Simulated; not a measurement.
Relaxed-ion elastic tensor of InP (zinc blende, F-43m) in GPa (Voigt order), PBEsol (plane waves, PAW); density 4.77 g/cm³, 25.40 Å³ per atom.

```
94.8  52.9  52.9   0.0   0.0   0.0
52.9  94.8  52.9   0.0   0.0   0.0
52.9  52.9  94.8   0.0   0.0   0.0
 0.0   0.0   0.0  43.2   0.0   0.0
 0.0   0.0   0.0   0.0  43.2   0.0
 0.0   0.0   0.0   0.0   0.0  43.2
```

Task: Is the crystal mechanically stable?

Result: Yes: the smallest eigenvalue of C is 41.9 GPa.

Task: Work out the Voigt, Reuss and Hill averages.

Result: K_V = 66.9, K_R = 66.9, K_H = 66.9; G_V = 34.3, G_R = 30.3, G_H = 32.3 GPa.

Task: Give Young's modulus, Poisson's ratio, Pugh's ratio and the universal anisotropy index.

Result: E = 9KG/(3K + G) = 83.5 GPa; ν = 0.29; K/G = 2.07 (ductile by the Pugh limit of 1.75); A_U = 5G_V/G_R + K_V/K_R − 6 = 0.65.

Task: Estimate the sound speeds and the Debye temperature.

Result: v_l = √((K + 4G/3)/ρ) = 4800 m/s, v_t = √(G/ρ) = 2600 m/s, mean 2900 m/s; Θ = (h/k)(3n/4πV)^(1/3) v_m = 294 K.

Task: Give the Zener ratio and Young's modulus along [100], [110] and [111].

Result: A = 2C44/(C11 − C12) = 2.06; 1/E = S11 − 2(S11 − S12 − S44/2)Γ with Γ = 0, 1/4, 1/3 gives 56.9, 87.5, 107 GPa.

Task: Solve the Christoffel equation for the three sound speeds along [100], [110], [111].

Result: Eigenvalues of C_ijkl n_j n_l equal ρv² (piezoelectric stiffening left out). In km/s, slowest first: [100] 3.01, 3.01, 4.46; [110] 2.10, 3.01, 4.95; [111] 2.44, 2.44, 5.11.

Symmetry was held in the PBEsol relaxation.

Potentials: the earlier of the program's two PAW sets. The files were generated under PBE; for other functionals the program regenerates the frozen cores, and for LDA and PBEsol the local potential too.
